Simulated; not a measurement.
The runs began from a structure in Materials Project; this end point is another cell, not compared with measured phases.

A structure of BaF$_{2}$ relaxed with PBEsol (plane waves to 420 eV, PAW, scalar-relativistic); single points at other levels follow on the same geometry (PAW; PBEsol+SOC at 420 eV on a 9×9×9 k-mesh; spin-orbit coupling only where +SOC is written). Space group R3m (No. 160).

```
CELL_PARAMETERS angstrom
      2.08769     1.20533     7.38471
     -2.08769     1.20533     7.38471
      0.00000    -2.41066     7.38471
ATOMIC_POSITIONS crystal
  F  0.05742 0.05742 0.05742
  Ba 0.44422 0.44422 0.44422
  F  0.32340 0.32340 0.32340
  Ba 0.94096 0.94096 0.94096
  F  0.16842 0.16842 0.16842
  F  0.56558 0.56558 0.56558
```

```
level       gap (eV)    kind  conduction minimum
----------  --------  ------  ------------------
PBEsol          5.02  direct                   Γ
PBEsol+SOC      5.02  direct                   Γ
```

The shift from spin-orbit coupling is approximate. No spin polarisation in the result.

The run could not lose the symmetry of its start.

It was reached from a disturbed copy of a Fm-3m (No. 225) cell (fluorite type), against which it lies +164 meV/atom.
